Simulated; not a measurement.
P$_{2}$W:
```yaml
crystal:
  lattice:
    - [4.20864, 1.56717, 0.00000]
    - [-4.20864, 1.56717, 0.00000]
    - [-3.61815, 0.00000, 6.46724]
  atoms:
    - { symbol: P, position: [0.13865, 0.86135, 0.02490] }
    - { symbol: P, position: [0.86135, 0.13865, 0.97510] }
    - { symbol: P, position: [0.39879, 0.60121, 0.60051] }
    - { symbol: P, position: [0.60121, 0.39879, 0.39949] }
    - { symbol: W, position: [0.84233, 0.15767, 0.29386] }
    - { symbol: W, position: [0.15767, 0.84233, 0.70614] }
```

Relaxed with LDA. Special points in fractions of this cell's reciprocal vectors: Γ (0.000, 0.000, 0.000); C (0.296, 0.296, 0.000); C2 (-0.296, 0.704, 0.000); Y2 (-0.500, 0.500, 0.000); M2 (-0.500, 0.500, 0.500); D (-0.270, 0.730, 0.500); D2 (0.270, 0.270, 0.500); A (0.000, 0.000, 0.500); L2 (0.000, 0.500, 0.500); V2 (0.000, 0.500, 0.000).

Task: List the band energies nearest the Fermi level at these points for the unnamed program at the LDA level (PAW).

Result: In eV from the Fermi level; about four levels below and three above (degenerate sets whole), none deeper than 8.9 eV; points with the same levels are listed once.

| k | below | above |
|---|---|---|
| Γ | -2.34 -2.21 -1.82 -0.33 | 0.47 1.14 1.81 |
| C | -2.98 -2.77 -2.36 -0.32 | 0.10 1.21 1.85 |
| Y2 | -1.16 -1.04 -0.46 -0.29 | 1.56 2.02 2.05 |
| M2 | -1.95 -1.93 -0.98 -0.47 | 0.65 1.18 1.28 |
| D | -3.38 -2.72 -2.30 -0.38 | 1.05 1.38 2.24 |
| A | -3.02 -1.50 -1.42 -1.06 | 1.50 1.82 2.14 |
| L2 | -3.09 -2.70 -1.81 -0.96 | 0.74 1.44 2.25 |
| V2 | -3.72 -3.57 -2.90 -1.94 | 0.36 1.68 1.77 |

Space group C2/m. The workflow started from a Materials Project entry (that database holds measured and hypothetical structures alike); the Crystallography Open Database files this formula in space group No. 12, but the cells were not matched. Whether it is the stable phase at ambient conditions was not checked. Symmetry was held in the LDA relaxation; its stability against distortions is not shown here. The run is not spin-polarised. Spin–orbit coupling is left out wherever it is not named.

Potentials: the earlier of the program's two PAW sets. The files were generated under PBE; for other functionals the program regenerates the frozen cores, and for LDA and PBEsol the local potential too.
